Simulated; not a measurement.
A starting guess for ScNi$_{3}$N:

```xyz
5
Lattice="3.8290 0.0000 0.0000 0.0000 3.8290 0.0000 0.0000 0.0000 3.8290" Properties=species:S:1:pos:R:3 pbc="T T T"
Sc     0.0000     0.0000     0.0000
Ni     0.0000     1.9145     1.9145
Ni     1.9145     0.0000     1.9145
Ni     1.9145     1.9145     0.0000
N      1.9145     1.9145     1.9145
```

Spin-polarised; directions of the starting spins, atom by atom: 0 ↑ ↑ ↑ 0.

Question: What pressure does the unnamed program at the PBE level (PAW) find here?

Answer: 6.4 GPa.

Question: Cell and atoms are relaxed under the start's symmetry. What changes?

Answer: The volume grows by 3.3 % and the energy changes by -7 meV/atom; space group Pm-3m. Structure at the end of this first relaxation, on a coarse k-mesh:
```xyz
5
Lattice="3.8709 0.0000 0.0000 0.0000 3.8709 0.0000 0.0000 0.0000 3.8709" Properties=species:S:1:pos:R:3 pbc="T T T"
Sc     0.0000     0.0000     0.0000
Ni     0.0000     1.9355     1.9355
Ni     1.9355     0.0000     1.9355
Ni     1.9355     1.9355     0.0000
N      1.9355     1.9355     1.9355
```

The start of the workflow was typed in or built on a structure type; neither database checked (COD, Materials Project) lists it. Its standing as an ambient phase is unchecked. The PBE relaxation kept the symmetry of its start; whether a distortion lowers the energy is not shown. The workflow began spin-polarised and lost its moments.

Potentials: the earlier of the program's two PAW sets.
